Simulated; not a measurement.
TaAgO$_{3}$ (space group R-3c)

```xyz
10
Lattice="2.7064 1.5626 4.5726 -2.7064 1.5626 4.5726 0.0000 -3.1251 4.5726" Properties=species:S:1:pos:R:3 pbc="T T T"
Ta     0.0000     0.0000     6.8589
Ta     0.0000     0.0000     0.0000
O      0.4036    -1.5626     5.7157
O      1.1514     1.1308     5.7157
O     -1.5550     0.4317     5.7157
O     -1.1514    -1.1308     8.0020
O     -0.4036     1.5626     8.0020
O      1.5550    -0.4317     8.0020
Ag     0.0000     0.0000    10.2883
Ag     0.0000     0.0000     3.4294
```

The atoms are displaced by Q × the pattern below (from a DFPT mode at Γ, largest move 1; Q in Å), at fixed cell.

```json
[
 {"atom": "Ta1", "x": "0.000", "y": "0.000", "z": "0.203"},
 {"atom": "Ta2", "x": "0.000", "y": "0.000", "z": "-0.203"},
 {"atom": "O3", "x": "1.000", "y": "0.000", "z": "0.000"},
 {"atom": "O4", "x": "-0.500", "y": "0.866", "z": "0.000"},
 {"atom": "O5", "x": "-0.500", "y": "-0.866", "z": "0.000"},
 {"atom": "O6", "x": "-0.500", "y": "0.866", "z": "0.000"},
 {"atom": "O7", "x": "1.000", "y": "0.000", "z": "0.000"},
 {"atom": "O8", "x": "-0.500", "y": "-0.866", "z": "0.000"}
]
```

Atoms not listed stay in place.

Level of theory: LDA (plane waves to 420 eV, PAW, scalar-relativistic). k mesh 8×8×8 (Γ-centred), Fermi-Dirac smearing 0.05 eV. E stands for the smeared free energy. Spin-orbit coupling is left out, though Ta is heavy. TaAgO3 is run without spin polarisation. TaAgO3 was relaxed with its symmetry unable to fall. The relaxation of TaAgO3 began in R3c and ended in this group. The zero of ΔE is the undisplaced structure.

```csv
Q (Å),ΔE (meV/cell)
-0.2800,1751
-0.2333,1186
-0.1867,743
-0.1400,411
-0.0933,withheld
-0.0467,45
0.0000,0
0.0467,45
0.0933,withheld
0.1400,411
0.1867,743
0.2333,1186
0.2800,1751
```

**Question.** Fit an even polynomial form (powers 2, 4) to the given rows and predict ΔE at Q = 0.0933.

**Answer.** Least squares on the 11 given rows: ΔE = (20520)·Q² + (23180)·Q⁴, in meV/cell with Q in Å; root-mean-square residual 0.3 meV/cell. At 0.0933 the fit gives 180 meV/cell; the calculation gives 181 meV/cell, so the interpolation is off by -1 (-0.6 %). The quadratic term alone would give 179 meV/cell.

(A displaced cell: forces are minus the slopes of the energy, force constants its curvatures, and phonons follow from these.)
